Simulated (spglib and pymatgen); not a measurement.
# TiN structure problem

```
CELL_PARAMETERS angstrom
      0.00000     2.12062     2.12062
      2.12062     0.00000     2.12062
      2.12062     2.12062     0.00000
ATOMIC_POSITIONS crystal
  Ti 0.00000 0.00000 0.00000
  N  0.50000 0.50000 0.50000
```

Compute the reciprocal basis b1, b2, b3 (a_i·b_j = 2π δ_ij).

rows in 1/Å:
```
-1.4814   1.4814   1.4814
 1.4814  -1.4814   1.4814
 1.4814   1.4814  -1.4814
```

Zone volume 13.01 Å⁻³.

How many irreducible k-points remain of a Γ-centred 18×18×18 mesh, with time reversal?

195 of 5832.

Structure: Materials Project mp-492, relaxed with DFT. Analysis: spglib and pymatgen, 0.01 Å.
